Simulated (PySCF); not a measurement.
**Data sheet of Cl2OV+ (SMILES [O]=[V+]([Cl])[Cl])**

| quantity | value | level | conditions |
|---|---|---|---|
| highest occupied level | -18.52 eV | HF/def2-TZVPD, PySCF | [1] |
| highest occupied level | -13.96 eV | PBE/def2-TZVPD, PySCF | [1] |
| mean static polarisability | 53.5 bohr³ | HF/def2-TZVPD, PySCF | [1] |
| mean static polarisability | 56.9 bohr³ | PBE/def2-TZVPD, PySCF | [1] |
| orbital gap | 11.31 eV | HF/def2-TZVPD, PySCF | [1] |
| orbital gap | 2.10 eV | PBE/def2-TZVPD, PySCF | [1] |

[1] gas phase, geometry PBE0-D3(BJ)/def2-SVP.

Levels differ between rows, so values are not all on one footing.
